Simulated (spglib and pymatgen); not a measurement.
**TaN: a form to analyse**

A powder of TaN is hexagonal.

Simulated powder pattern, Cu Kα, λ = 1.54184 Å (kinematic, ideal powder, no thermal factors, no anomalous dispersion; the 18 strongest lines at most, above 1 %, up to 2θ = 90°):

```tsv
2θ (°)	I/Imax (%)
30.94	42
35.25	99
47.60	100
63.26	23
64.48	7.1
72.08	25
74.54	12
75.67	23
82.86	21
```

Index the lines and give the lattice centring and cell parameters.

Centring P, a = b = 2.9399 Å, c = 2.8902 Å, α = β = 90.00°, γ = 120.00°. Lines: 30.94° (0001), 35.25° (1 0 -1 0), 47.60° (1 0 -1 1), 63.26° (1 1 -2 0), 64.48° (0002), 72.08° (1 1 -2 1), 74.54° (2 0 -2 0), 75.67° (1 0 -1 2), 82.86° (2 0 -2 1). The structure behind the pattern has space group P-6m2 (No. 187); the lines alone need not fix it.

Coordinates from mp-1459 of the Materials Project (computed, not measured). Analysis: spglib and pymatgen, 0.01 Å.
